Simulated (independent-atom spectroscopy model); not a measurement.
Model calculation of the angle-resolved photoelectron peak ratio of a uniform film on a substrate, with effective attenuation lengths from TPP-2M inelastic mean free paths (nominal band gaps) corrected for elastic scattering by the single-scattering albedo, Dirac-Hartree-Slater cross sections, magic-angle geometry in the dipole approximation. Angles are from the surface normal. Film IrO₂ (10.73 g/cm³) on SiO₂ (2.2 g/cm³), photon energy 1486.7 eV, peaks Ir 4d5/2 (film) and Si 2s (substrate).

Attenuation lengths: 1.38 nm for the film peak in the film, 1.51 nm for the substrate peak in the film and 3.46 nm in the substrate.

Question: The model is R = R∞·[1 − exp(−d/(L_f cos θ))]/exp(−d/(L_s cos θ)), with L_f and L_s the lengths of the film and substrate peaks in the film, and R∞ = 5.914 the ratio of the two bulk signals. How thick is the film?

```tsv
emission angle (°)	film/substrate ratio
0	17.0
10	17.5
20	19.1
30	22.2
40	28.3
45	33.6
50	41.6
55	54.8
```

Answer: d = 2.0 nm. At normal emission 1 − exp(−d/L_f) = 0.766 and exp(−d/L_s) = 0.266, which gives R ≈ 17.0.
